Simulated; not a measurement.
Nb:
Space group P6₃/mmc (No. 194); a = 2.8319 Å, b = 2.8319 Å, c = 5.1915 Å, α = 90.00°, β = 90.00°, γ = 120.00°

| atom | site | symmetry | x | y | z |
|---|---|---|---|---|---|
| Nb | 2c | -6m2 | 0.3333 | 0.6667 | 0.2500 |

Relaxed with PBEsol.

### Question
Which orbitals make up the states near the Fermi level at the PBEsol level (PAW)?

### Answer
Within 0.5 eV of the Fermi level: Nb 4d 88 %, Nb 5s 7 %. Projections are on Löwdin-orthogonalised atomic valence shells; empty p or d shells of many metals are not among them.

### Question
Tabulate the density of states.

### Answer
States/eV per cell of 2 atoms, in 0.25 eV bins, energy from the Fermi level.

```
E (eV)  total  Nb 4d  Nb 5s  Nb 4p
------  -----  -----  -----  -----
-6.45    0.00   0.00   0.00   0.00
-6.20    0.03   0.00   0.02   0.00
-5.95    0.08   0.00   0.06   0.00
-5.70    0.11   0.00   0.09   0.00
-5.45    0.14   0.00   0.11   0.00
-5.20    0.18   0.01   0.14   0.01
-4.95    0.21   0.01   0.17   0.01
-4.70    0.26   0.02   0.20   0.01
-4.45    0.32   0.04   0.24   0.01
-4.20    0.43   0.10   0.28   0.02
-3.95    1.38   0.86   0.43   0.02
-3.70    2.37   1.72   0.54   0.04
-3.45    2.40   1.86   0.44   0.04
-3.20    2.57   2.10   0.37   0.05
-2.95    2.75   2.39   0.27   0.05
-2.70    2.11   1.82   0.22   0.04
-2.45    2.49   2.25   0.17   0.04
-2.20    2.42   2.26   0.11   0.04
-1.95    2.42   2.28   0.08   0.04
-1.70    2.28   2.14   0.07   0.04
-1.45    2.98   2.78   0.11   0.05
-1.20    2.17   2.00   0.10   0.04
-0.95    1.60   1.45   0.09   0.02
-0.70    1.97   1.81   0.09   0.03
-0.45    2.79   2.54   0.14   0.04
-0.20    2.73   2.43   0.18   0.04
0.05     2.82   2.47   0.22   0.04
0.30     2.48   2.12   0.22   0.03
0.55     2.11   1.79   0.19   0.03
0.80     2.27   2.00   0.15   0.02
1.05     2.36   2.12   0.13   0.02
1.30     2.32   2.09   0.11   0.01
1.55     2.51   2.31   0.10   0.01
1.80     1.96   1.78   0.08   0.01
2.05     1.73   1.56   0.07   0.01
2.30     1.87   1.70   0.06   0.01
2.55     1.66   1.54   0.05   0.00
2.80     1.52   1.42   0.05   0.00
3.05     1.90   1.79   0.07   0.00
3.30     2.19   2.06   0.09   0.00
3.55     1.84   1.72   0.08   0.00
3.80     2.07   1.90   0.11   0.00
4.05     2.08   1.92   0.11   0.00
4.30     2.57   2.38   0.13   0.00
4.55     3.02   2.78   0.15   0.00
4.80     2.04   1.78   0.16   0.00
```

Space group P6_3/mmc (hcp (Mg type)). The start of the workflow was typed in or built on a structure type; the Crystallography Open Database copy checked does not list it. It is not the phase usual at ambient conditions (space group No. 229). The cell was relaxed with PBEsol under the symmetry of its start; whether a distortion lowers the energy is not shown. The run is not spin-polarised. Axis ratios of metals converge slowly with the k-mesh, so a and c are less sure than the volume. Spin–orbit coupling is left out wherever it is not named.

Potentials: the earlier of the program's two PAW sets. The files were generated under PBE; for other functionals the program regenerates the frozen cores, and for LDA and PBEsol the local potential too.
